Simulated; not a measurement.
MoN (rock salt, Fm-3m) under volume change, DFT-PBE with PAW potentials, scaled uniformly.

```json
[
 {"V (Å³/atom)": "9.266", "E − E(relaxed) (meV/atom)": "100.4", "P (GPa)": "38.24"},
 {"V (Å³/atom)": "9.572", "E − E(relaxed) (meV/atom)": "42.1", "P (GPa)": "23.34"},
 {"V (Å³/atom)": "9.877", "E − E(relaxed) (meV/atom)": "(withheld)", "P (GPa)": "(withheld)"},
 {"V (Å³/atom)": "10.183", "E − E(relaxed) (meV/atom)": "0.0", "P (GPa)": "0.02"},
 {"V (Å³/atom)": "10.488", "E − E(relaxed) (meV/atom)": "8.8", "P (GPa)": "-9.04"},
 {"V (Å³/atom)": "10.794", "E − E(relaxed) (meV/atom)": "(withheld)", "P (GPa)": "(withheld)"},
 {"V (Å³/atom)": "11.099", "E − E(relaxed) (meV/atom)": "71.8", "P (GPa)": "-23.22"}
]
```

Problem. What belongs in the gaps?

Solution. 
- 9.877, E − E(relaxed) (meV/atom): 10.0
- 9.877, P (GPa): 10.72
- 10.794, E − E(relaxed) (meV/atom): 33.6
- 10.794, P (GPa): -16.72

Problem. What does a third-order Birch–Murnaghan fit give for V₀, B₀ and B′?

Solution. V₀ = 10.18 Å³/atom, B₀ = 327 GPa, B′ = 4.5.

A made-up cell: these elements were put on the sites of a structure type; the Crystallography Open Database copy checked does not list it. COD files the formula under space group No. 186, so this cell is another polymorph or a model. Whether it is the stable phase at ambient conditions was not checked. The PBE relaxation kept the symmetry of its start; its stability against distortions is not shown here. No spin polarisation was allowed. Scalar-relativistic: spin–orbit coupling is off unless named, which matters more the heavier the elements.

Potentials: the later of the program's two PAW sets.
